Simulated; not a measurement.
Hf6Co16Si7:
```xyz
29
Lattice="0.0000 5.6503 5.6503 5.6503 0.0000 5.6503 5.6503 5.6503 0.0000" Properties=species:S:1:pos:R:3 pbc="T T T"
Hf     8.9612     5.6503     5.6503
Hf     5.6503     5.6503     8.9612
Hf     2.3395     5.6503     5.6503
Hf     5.6503     5.6503     2.3395
Hf     5.6503     2.3395     5.6503
Hf     5.6503     8.9612     5.6503
Co     4.2975     7.0031     7.0031
Co     4.2975     4.2975     4.2975
Co     7.0031     7.0031     4.2975
Co     7.0031     4.2975     7.0031
Co     9.3473     9.3473     9.3473
Co     7.6036     7.6036     9.3473
Co     7.6036     9.3473     7.6036
Co     9.3473     7.6036     7.6036
Co     4.2975     7.0031     4.2975
Co     7.0031     4.2975     4.2975
Co     7.0031     7.0031     7.0031
Co     4.2975     4.2975     7.0031
Co     3.6970     1.9533     3.6970
Co     1.9533     3.6970     3.6970
Co     1.9533     1.9533     1.9533
Co     3.6970     3.6970     1.9533
Si     8.4755     8.4755     5.6503
Si    11.3006     8.4755     8.4755
Si     8.4755     8.4755    11.3006
Si     5.6503     8.4755     8.4755
Si     8.4755    11.3006     8.4755
Si     8.4755     5.6503     8.4755
Si     5.6503     5.6503     5.6503
```
The run is spin-polarised; directions of the spins, atom by atom: 0 0 0 0 0 0 ↓ ↓ ↓ ↓ ↑ ↑ ↑ ↑ ↑ ↑ ↑ ↑ ↓ ↓ ↓ ↓ 0 0 0 0 0 0 0.

Relaxed with r²SCAN. Special points in fractions of this cell's reciprocal vectors: Γ (0.000, 0.000, 0.000); X (0.500, 0.000, 0.500); U (0.625, 0.250, 0.625); K (0.375, 0.375, 0.750); L (0.500, 0.500, 0.500); W (0.500, 0.250, 0.750).

Q: List the band energies nearest the Fermi level at these points for plane-wave PAW r²SCAN.

A: In eV from the Fermi level; about four levels below and three above (degenerate sets whole), none deeper than 8.9 eV; points with the same levels are listed once.

```
k                                  below           above
---  -----------------------------------  --------------
Γ ↑  -0.53 -0.53 -0.53 -0.49 -0.49 -0.39  0.20 0.20 0.20
X ↑              -0.36 -0.29 -0.09 -0.09  0.38 0.58 0.58
U ↑              -0.32 -0.27 -0.15 -0.12  0.35 0.39 0.40
L ↑        -0.14 -0.14 -0.11 -0.03 -0.03  0.40 0.43 0.43
W ↑              -0.28 -0.28 -0.24 -0.14  0.24 0.43 0.44
```

Space group Fm-3m. The workflow started from a Materials Project entry (that database holds measured and hypothetical structures alike); the Crystallography Open Database copy checked does not list it. Its standing as an ambient phase is unchecked. The r²SCAN relaxation kept the symmetry of its start, as lowered by the spin order; its stability against distortions is not shown here. Spin order of the final state: antiferromagnetic, chosen from 2 collinear starts compared on coarse meshes (ties went to the first, and starts can fall back to one state), not a proven ground state. Other orbital occupations within this spin state were not tried. Point labels and valley counts follow the cell and symmetry of the run, lower than the named group. Scalar-relativistic: spin–orbit coupling is off unless named, which matters more the heavier the elements.

Potentials: the later of the program's two PAW sets.
